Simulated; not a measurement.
A starting guess for Rh:

```yaml
crystal:
  lattice:
    - [0.00000, 1.90000, 1.90000]
    - [1.90000, 0.00000, 1.90000]
    - [1.90000, 1.90000, 0.00000]
  atoms:
    - { symbol: Rh, position: [0.00000, 0.00000, 0.00000] }
```

What pressure does the unnamed program at the PBEsol level (PAW) find here?

-4.5 GPa.

Cell and atoms are relaxed under the start's symmetry. What changes?

The volume shrinks by 1.6 % and the energy changes by -3 meV/atom; space group Fm-3m. Structure at the end of this first relaxation, on a 15×15×15 k-mesh:
```yaml
crystal:
  lattice:
    - [0.00000, 1.89004, 1.89004]
    - [1.89004, 0.00000, 1.89004]
    - [1.89004, 1.89004, 0.00000]
  atoms:
    - { symbol: Rh, position: [0.00000, 0.00000, 0.00000] }
```

The PBEsol relaxation kept the symmetry of its start. The run is not spin-polarised.

Potentials: the earlier of the program's two PAW sets. The files were generated under PBE; for other functionals the program regenerates the frozen cores, and for LDA and PBEsol the local potential too.
